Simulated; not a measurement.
Total density of states per atom from the unnamed program at the r²SCAN+D4 level (PAW), in 0.25 eV bins, energy from the Fermi level:

```
E (eV) | states/eV/atom
    -7.85 | ############ 0.56
    -7.60 | ############## 0.61
    -7.35 | ################ 0.74
    -7.10 | ###################### 0.97
    -6.85 | ############################ 1.26
    -6.60 | ############### 0.65
    -6.35 | #################### 0.92
    -6.10 | ################## 0.80
    -5.85 | ############### 0.68
    -5.60 | ############################## 1.35
    -5.35 | ########################### 1.21
    -5.10 | #################### 0.92
    -4.85 | ######## 0.38
    -4.60 | ######### 0.43
    -4.35 | ############ 0.52
    -4.10 | ######## 0.38
    -3.85 | ####### 0.32
    -3.60 | ########### 0.49
    -3.35 | ######## 0.36
    -3.10 | ###### 0.28
    -2.85 | ######### 0.40
    -2.60 | ###### 0.25
    -2.35 | #### 0.16
    -2.10 | #### 0.18
    -1.85 | ########## 0.46
    -1.60 | ############ 0.56
    -1.35 | ######## 0.38
    -1.10 | ########### 0.48
    -0.85 | ########## 0.43
    -0.60 | ######### 0.39
    -0.35 | ################### 0.86
    -0.10 | ############## 0.61
     0.15 | ########### 0.48
     0.40 | ######### 0.42
     0.65 | ############ 0.53
     0.90 | ################ 0.70
     1.15 | ######################## 1.08
     1.40 | ################### 0.87
     1.65 | ############ 0.56
     1.90 | ############### 0.67
     2.15 | ############ 0.54
     2.40 | ############ 0.53
     2.65 | #################### 0.90
     2.90 | ########## 0.45
     3.15 | ###### 0.28
     3.40 | ################# 0.75
     3.65 | ########## 0.43
     3.90 | ################### 0.85
     4.15 | ######## 0.36
```

Problem. Pick the material that matches.
A. Hf2CH2O2, M2XT2 MXene (fcc sites)-type layer
B. Hf2NO2, M2XT2 MXene (mixed sites)-type layer
C. Mo2Cl2N, M2XT2 MXene (fcc sites)-type layer
D. Mo2NO2, M2XT2 MXene (fcc sites)-type layer

Solution. C, Mo2Cl2N, M2XT2 MXene (fcc sites)-type layer

Space group P-3m1 (M2XT2 MXene (fcc sites)-type). The layer was typed in or built on a layer type; whether it exists free-standing was not checked. Symmetry was held in the r²SCAN+D4 relaxation; whether a distortion lowers the energy is not shown. The workflow began spin-polarised and lost its moments. Scalar-relativistic: spin–orbit coupling is off unless named, which matters more the heavier the elements.

Potentials: the later of the program's two PAW sets.
